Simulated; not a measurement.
YOF:
```
YOF
1.0
    1.86885     1.07898     6.19105
   -1.86885     1.07898     6.19105
    0.00000    -2.15796     6.19105
Y O F
2 2 2
Cartesian
  0.00000   0.00000  13.77760
  0.00000   0.00000   4.79556
  0.00000   0.00000  11.53742
  0.00000   0.00000   7.03574
  0.00000   0.00000   2.42256
  0.00000   0.00000  16.15060
```

Relaxed with LDA. Special points in fractions of this cell's reciprocal vectors: Γ (0.000, 0.000, 0.000); T (0.500, 0.500, 0.500); H2 (0.813, 0.187, 0.500); H0 (0.500, -0.187, 0.187); L (0.500, 0.000, 0.000); S0 (0.343, -0.343, 0.000); S2 (0.657, 0.000, 0.343); F (0.500, 0.000, 0.500).

Question: List the band energies nearest the valence-band maximum at these points for DFT-LDA with PAW potentials.

Answer: In eV from the valence-band maximum; about four levels below and three above (degenerate sets whole), none deeper than 8.9 eV; points with the same levels are listed once.

```json
[
 {"k": "Γ", "below": "-1.58 -1.58 -1.04 -1.04 -0.18", "above": "5.62 6.25 6.25"},
 {"k": "T", "below": "-1.47 -1.47 -1.24 -1.24 -0.59", "above": "6.26 6.26 6.31"},
 {"k": "H2", "below": "-1.40 -0.77 -0.70 -0.01", "above": "4.97 6.66 6.96"},
 {"k": "L", "below": "-1.38 -0.78 -0.37 -0.37", "above": "5.70 6.30 6.82"},
 {"k": "S0", "below": "-1.41 -0.75 -0.70 0.00", "above": "4.96 6.77 6.83"},
 {"k": "F", "below": "-1.49 -0.57 -0.49 -0.36", "above": "5.46 6.67 6.87"}
]
```

Space group R-3m. The workflow started from a Materials Project entry (that database holds measured and hypothetical structures alike); the Crystallography Open Database files this formula in space group No. 166, but the cells were not matched. Its standing as an ambient phase is unchecked. The cell was relaxed with LDA under the symmetry of its start; its stability against distortions is not shown here. No spin polarisation was allowed. Spin–orbit coupling is left out wherever it is not named.

Potentials: the earlier of the program's two PAW sets. The files were generated under PBE; for other functionals the program regenerates the frozen cores, and for LDA and PBEsol the local potential too.
